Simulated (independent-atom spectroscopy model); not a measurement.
Calculated thin-foil intensities (RBEB ionisation, xraylib yields and rates) for an ideal detector. Only a fixed set of main lines is modelled (Kα, Kβ; from Sc Lℓ, Lη, Lα, Lβ1-4,6,15, Lγ1-3; from Gd Mα and Mβ, which are rough), and Siegbahn partners within 80 eV are merged at their weighted mean. Lines under 0.5 % are left out. Conditions: 200 keV beam, spectrum up to 20 keV.

Question: Which composition gives this spectrum?

```
energy (keV)  relative intensity
       1.204                 4.5
       1.245                 1.7
       1.379               100.0
       1.419                42.8
       1.490                 5.9
       2.905                 1.5
       3.286                40.2
       3.335                 1.4
       3.487                15.8
       3.559                 4.1
       3.714                 4.4
       3.768                36.3
       3.922                 1.8
       3.954                 2.8
       4.029                16.4
       4.101                 6.7
       4.160                0.78
       4.302                 4.8
       4.331                0.90
       4.465                73.0
       4.572                 2.2
       4.827                32.5
       4.829                 1.4
       4.897                12.8
       4.994                0.63
       5.157                11.5
       5.531                 5.3
       5.804                 2.9
      11.208                75.6
      12.494                11.3
      12.652                0.62
```

In this model the signal per atom, relative to the largest, is 0.994 for the peak at 1.379, 1.00 for the peak at 3.286, 0.903 for the peak at 3.768, 0.907 for the peak at 4.465.

A. Ba₄In₂Te₂Se₅
B. Ba₂In₂Te₂Se₃
C. Ba₂In₂Te₂Se₅
D. Ba₂In₄Te₂Se₅

Answer: A. Assignments: 1.204 Se Lℓ, 1.245 Se Lη, 1.379 Se Lα1,2, 1.419 Se Lβ1, 1.490 Se Lβ3,4, 2.905 In Lℓ, 3.286 In Lα1,2, 3.335 Te Lℓ, 3.487 In Lβ1, 3.559 In Lβ3,4, 3.714 In Lβ2,15, 3.768 Te Lα1,2, 3.922 In Lγ1, 3.954 Ba Lℓ, 4.029 Te Lβ1, 4.101 Te Lβ3,4, 4.160 In Lγ2,3, 4.302 Te Lβ2,15, 4.331 Ba Lη, 4.465 Ba Lα1,2, 4.572 Te Lγ1, 4.827 Ba Lβ1, 4.829 Te Lγ2,3, 4.897 Ba Lβ3,4, 4.994 Ba Lβ6, 5.157 Ba Lβ2,15, 5.531 Ba Lγ1, 5.804 Ba Lγ2,3, 11.208 Se Kα1,2, 12.494 Se Kβ1,3, 12.652 Se Kβ2. Intensity over signal per atom gives Se 100.0/0.994 ≈ 100, In 40.2/1.00 ≈ 40, Te 36.3/0.903 ≈ 40, Ba 73.0/0.907 ≈ 80, in the ratio 5 : 2 : 2 : 4.
